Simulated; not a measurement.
Cu₃Au:
```yaml
crystal:
  lattice:
    - [3.73550, 0.00000, 0.00000]
    - [0.00000, 3.73550, 0.00000]
    - [0.00000, 0.00000, 3.73550]
  atoms:
    - { symbol: Cu, position: [0.00000, 0.50000, 0.50000] }
    - { symbol: Cu, position: [0.50000, 0.00000, 0.50000] }
    - { symbol: Cu, position: [0.50000, 0.50000, 0.00000] }
    - { symbol: Au, position: [0.00000, 0.00000, 0.00000] }
```

Relaxed with r²SCAN.

Map the electron localisation function on the plane through (0.000, 0.500, 0.500) spanned by u = [1, 1, 0] and v = [1, 0, 1] in lattice vectors, from DFT-r²SCAN with PAW potentials.

x is the fraction of u, y of v (the angle between them is 60°; rows are the nearest grid lines); atoms in the plane: Cu at (0.00, 0.00), Cu at (0.50, 0.00), Cu at (0.00, 0.50), Au at (0.50, 0.50).
```
y \ x   0.000  0.0769  0.192  0.269  0.346  0.462  0.538  0.654  0.731  0.808  0.923   1.00
------  -----  ------  -----  -----  -----  -----  -----  -----  -----  -----  -----  -----
1.00    0.854   0.280  0.159  0.187  0.158  0.686  0.686  0.158  0.187  0.159  0.280  0.854
0.923   0.280   0.279  0.155  0.205  0.159  0.165  0.373  0.149  0.162  0.205  0.149  0.280
0.846   0.158   0.146  0.154  0.209  0.257  0.154  0.145  0.158  0.162  0.246  0.162  0.158
0.769   0.187   0.159  0.183  0.260  0.276  0.260  0.183  0.159  0.187  0.205  0.205  0.187
0.692   0.159   0.205  0.267  0.296  0.383  0.383  0.296  0.257  0.205  0.159  0.159  0.159
0.615   0.151   0.155  0.267  0.318  0.472  0.532  0.472  0.276  0.209  0.155  0.167  0.151
0.538   0.686   0.165  0.183  0.296  0.472  0.779  0.646  0.383  0.260  0.154  0.373  0.686
0.462   0.686   0.373  0.154  0.260  0.383  0.646  0.779  0.472  0.296  0.183  0.165  0.686
0.385   0.151   0.167  0.155  0.209  0.276  0.472  0.532  0.472  0.318  0.267  0.155  0.151
0.308   0.159   0.159  0.159  0.205  0.257  0.296  0.383  0.383  0.296  0.267  0.205  0.159
0.231   0.187   0.205  0.205  0.187  0.159  0.183  0.260  0.276  0.260  0.183  0.159  0.187
0.154   0.158   0.162  0.246  0.162  0.158  0.145  0.154  0.257  0.209  0.154  0.146  0.158
0.0769  0.280   0.149  0.205  0.162  0.149  0.373  0.165  0.159  0.205  0.155  0.279  0.280
0.000   0.854   0.280  0.159  0.187  0.158  0.686  0.686  0.158  0.187  0.159  0.280  0.854
```

The density is the valence pseudo-density with augmentation charge, so density and ELF within about 1 Å of a nucleus are not all-electron values.

Space group Pm-3m (Cu3Au type). The cell was relaxed with r²SCAN under the symmetry of its start. The run is not spin-polarised. Scalar-relativistic: spin–orbit coupling is off unless named, which matters more the heavier the elements.

Potentials: the earlier of the program's two PAW sets. The files were generated under PBE; for other functionals the program regenerates the frozen cores, and for LDA and PBEsol the local potential too.
